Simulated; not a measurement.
Ge2W in space group Cmcm (No. 63; Ge on 4c, Ge on 4c, W on 4c) at seven volumes, PBE (plane waves, PAW), shape and atoms relaxed at each. One row is withheld.

```json
[
 {"V (Å³/atom)": "14.431", "P (GPa)": "18.58"},
 {"V (Å³/atom)": "14.907", "P (GPa)": "11.30"},
 {"V (Å³/atom)": "15.382", "P (GPa)": "5.16"},
 {"V (Å³/atom)": "15.858", "P (GPa)": "0.00"},
 {"V (Å³/atom)": "16.334", "P (GPa)": "-4.35"},
 {"V (Å³/atom)": "16.810", "P (GPa)": "?"},
 {"V (Å³/atom)": "17.285", "P (GPa)": "-10.05"}
]
```

### Question
Fit the shown pressures and predict the withheld one.

### Answer
P = (3/2)B₀(x^(7/2) − x^(5/2))[1 + (3/4)(B′ − 4)(x − 1)] with x = (V₀/V)^(2/3). Least squares on the six rows gives V₀ = 15.859 Å³/atom, B₀ = 151 GPa, B′ = 5.74. At V = 16.810, x = 0.9619 and P = -7.44 GPa. The run itself gave -7.99 GPa. The cell doesn't stretch evenly: from 16.810 to 17.285 Å³/atom the a axis shortens while the long b axis lengthens sharply. One smooth equation of state therefore need not hold across the whole range, and the fit includes the row at 17.285.

The cell is a constructed one: a structure type filled with these elements; neither database checked (COD, Materials Project) lists it. COD files the formula under space group No. 139, so this cell is another polymorph or a model. Whether it is the stable phase at ambient conditions was not checked. Symmetry was held in the PBE relaxation; its stability against distortions is not shown here. No spin polarisation was allowed. Scalar-relativistic: spin–orbit coupling is off unless named, which matters more the heavier the elements.

Potentials: the later of the program's two PAW sets.
